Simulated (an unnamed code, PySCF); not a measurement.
# What different calculations give for H4Ge (SMILES [GeH4])

**Molecular properties.** Dipole moment: 0.00 D (HF/def2-TZVPD, PySCF) [1]. Dipole moment: 0.00 D (M06-2X/def2-TZVPD, PySCF) [1]. Dipole moment: 0.00 D (PBE/def2-TZVPD, PySCF) [1]. Dipole moment: 0.00 D (PBE0/def2-TZVPD, PySCF) [1]. Dipole moment: 0.00 D (r2SCAN/def2-TZVPD, PySCF) [1]. Highest occupied level: -12.87 eV (HF/def2-TZVPD, PySCF) [1]. Highest occupied level: -10.82 eV (M06-2X/def2-TZVPD, PySCF) [1]. Highest occupied level: -8.35 eV (PBE/def2-TZVPD, PySCF) [1]. Highest occupied level: -9.65 eV (PBE0/def2-TZVPD, PySCF) [1]. Highest occupied level: -8.70 eV (r2SCAN/def2-TZVPD, PySCF) [1]. Mean static polarisability: 33.0 bohr³ (HF/def2-TZVPD, PySCF) [1]. Mean static polarisability: 34.9 bohr³ (M06-2X/def2-TZVPD, PySCF) [1]. Mean static polarisability: 36.4 bohr³ (PBE/def2-TZVPD, PySCF) [1]. Mean static polarisability: 35.2 bohr³ (PBE0/def2-TZVPD, PySCF) [1]. Mean static polarisability: 35.3 bohr³ (r2SCAN/def2-TZVPD, PySCF) [1]. Orbital gap: 14.96 eV (HF/def2-TZVPD, PySCF) [1]. Orbital gap: 11.50 eV (M06-2X/def2-TZVPD, PySCF) [1]. Orbital gap: 7.93 eV (PBE/def2-TZVPD, PySCF) [1]. Orbital gap: 9.90 eV (PBE0/def2-TZVPD, PySCF) [1]. Orbital gap: 9.06 eV (r2SCAN/def2-TZVPD, PySCF) [1]. Atomisation energy: 295.2 kcal/mol (CCSD(T)/CBS(cc-pVQZ,cc-pV5Z) + [CCSDT(Q) - CCSD(T)]/cc-pVQZ + [CCSDTQ - CCSDT(Q)]/cc-pVDZ, the unnamed code) [2]. Atomisation energy De: 1236.0 kJ/mol (CCSD(T)/CBS(def2-TZVPPD,def2-QZVPPD), the unnamed code) [3].

[1] gas phase, geometry ωB97X-D3(BJ)/def2-TZVPD. [2] electronic, to ground-state atoms. No spin-orbit coupling. [3] geometry B3LYP-D3(BJ)/def2-TZVP (unnamed code). Frozen core, no spin-orbit coupling.

Read each number with its level of theory.
